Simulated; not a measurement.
Ca:
```xyz
1
Lattice="-2.2157 2.2157 2.2057 2.2157 -2.2157 2.2057 2.2157 2.2157 -2.2057" Properties=species:S:1:pos:R:3 pbc="T T T"
Ca     0.0000     0.0000     2.2057
```

Relaxed with r²SCAN. Special points in fractions of this cell's reciprocal vectors: Γ (0.000, 0.000, 0.000); X (0.000, 0.000, 0.500); M (-0.500, 0.500, 0.500); Z (0.498, 0.498, -0.498); Z0 (-0.498, 0.502, 0.498); P (0.250, 0.250, 0.250); N (0.000, 0.500, 0.000).

Problem. List the band energies nearest the Fermi level at these points for the unnamed program at the r²SCAN level (PAW).

Solution. In eV from the Fermi level; about four levels below and three above (degenerate sets whole), none deeper than 8.9 eV; points with the same levels are listed once.

```tsv
k	below	above
Γ	-4.29	2.59 2.62 2.62
X	-0.87 -0.18	1.60 3.57 3.95
M	–	0.15 0.16 4.03 4.03
P	–	0.38 0.38 0.38
N	-0.86 -0.17	1.57 3.59 3.96
```

Space group I4/mmm (nearly bcc (W type)). The workflow started from a Materials Project entry (that database holds measured and hypothetical structures alike); the Crystallography Open Database files this formula in space group No. 229, but the cells were not matched. It is not the phase usual at ambient conditions (space group No. 225). The cell lies within 0.08 Å of space group Im-3m (bcc (W type)), so the lower symmetry may be a remainder of the relaxation. The cell was relaxed with r²SCAN under the symmetry of its start; its stability against distortions is not shown here.

Potentials: the earlier of the program's two PAW sets. The files were generated under PBE; for other functionals the program regenerates the frozen cores, and for LDA and PBEsol the local potential too.
